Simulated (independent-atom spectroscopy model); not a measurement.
Simulated for a thin foil from relativistic binary-encounter-Bethe cross sections with tabulated yields, Coster-Kronig feeding and branching; no absorption or detector response. Only a fixed set of main lines is modelled (Kα, Kβ; from Sc Lℓ, Lη, Lα, Lβ1-4,6,15, Lγ1-3; from Gd Mα and Mβ, which are rough), and Siegbahn partners within 80 eV are merged at their weighted mean. Lines under 0.5 % are left out. Conditions: 100 keV beam, spectrum up to 10 keV.

Task: Every element of the compound shows at least one peak. Which elements are present, and in what ratio?

| energy (keV) | relative intensity |
| --- | --- |
| 0.525 | 100.0 |
| 1.902 | 1.3 |
| 2.166 | 33.6 |
| 2.257 | 12.0 |
| 2.329 | 2.7 |
| 2.367 | 0.82 |
| 3.954 | 2.1 |
| 4.331 | 0.66 |
| 4.465 | 54.1 |
| 4.633 | 1.1 |
| 4.827 | 23.9 |
| 4.897 | 9.4 |
| 5.157 | 8.5 |
| 5.228 | 27.5 |
| 5.531 | 3.9 |
| 5.722 | 12.0 |
| 5.723 | 1.8 |
| 5.804 | 2.2 |
| 5.829 | 2.7 |
| 6.090 | 4.5 |
| 6.604 | 2.0 |
| 6.894 | 1.1 |

In this model the signal per atom, relative to the largest, is 0.496 for the peak at 0.525, 1.00 for the peak at 2.166, 0.805 for the peak at 4.465, 0.818 for the peak at 5.228.

Result: Ba₂NdNbO₆. Assignments: 0.525 O Kα1,2, 1.902 Nb Lℓ, 2.166 Nb Lα1,2, 2.257 Nb Lβ1, 2.329 Nb Lβ3,4, 2.367 Nb Lβ2,15, 3.954 Ba Lℓ, 4.331 Ba Lη, 4.465 Ba Lα1,2, 4.633 Nd Lℓ, 4.827 Ba Lβ1, 4.897 Ba Lβ3,4, 5.157 Ba Lβ2,15, 5.228 Nd Lα1,2, 5.531 Ba Lγ1, 5.722 Nd Lβ1, 5.723 Nd Lβ4, 5.804 Ba Lγ2,3, 5.829 Nd Lβ3, 6.090 Nd Lβ2,15, 6.604 Nd Lγ1, 6.894 Nd Lγ2,3. Intensity over signal per atom gives O 100.0/0.496 ≈ 200, Nb 33.6/1.00 ≈ 34, Ba 54.1/0.805 ≈ 67, Nd 27.5/0.818 ≈ 34, in the ratio 6 : 1 : 2 : 1.
